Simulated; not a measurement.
Hf2S:
```xyz
3
Lattice="3.4372 0.0000 0.0000 -1.7186 2.9767 0.0000 0.0000 0.0000 32.0000" Properties=species:S:1:pos:R:3 pbc="T T F"
Hf     1.7186     0.9922    14.5536
S      0.0000     0.0000    16.0000
Hf     0.0000     1.9844    17.4464
```
The layer is periodic in x and y and isolated along z.

Relaxed with r²SCAN+D4. Special points in fractions of this cell's reciprocal vectors: Γ (0.000, 0.000, 0.000); M (0.500, 0.000, 0.000); K (0.333, 0.333, 0.000).

Task: List the band energies nearest the Fermi level at these points for DFT-r²SCAN+D4 with PAW potentials.

Result: In eV from the Fermi level; about four levels below and three above (degenerate sets whole), none deeper than 8.9 eV; points with the same levels are listed once.

```csv
k,below,above
Γ,-5.56 -5.56 -2.68 -0.58 -0.44,0.05 0.05 0.83 0.83
M,-8.55 -6.67 -6.04 -2.94,0.09 0.18 1.28
K,-6.46 -0.57 -0.57 -0.52,0.72 1.97 1.97
```

Space group P-3m1 (1T M2X-type). The layer was typed in or built on a layer type; whether it exists free-standing was not checked. The r²SCAN+D4 relaxation kept the symmetry of its start; whether a distortion lowers the energy is not shown. No spin polarisation was allowed. Spin–orbit coupling is left out wherever it is not named.

Potentials: the later of the program's two PAW sets.
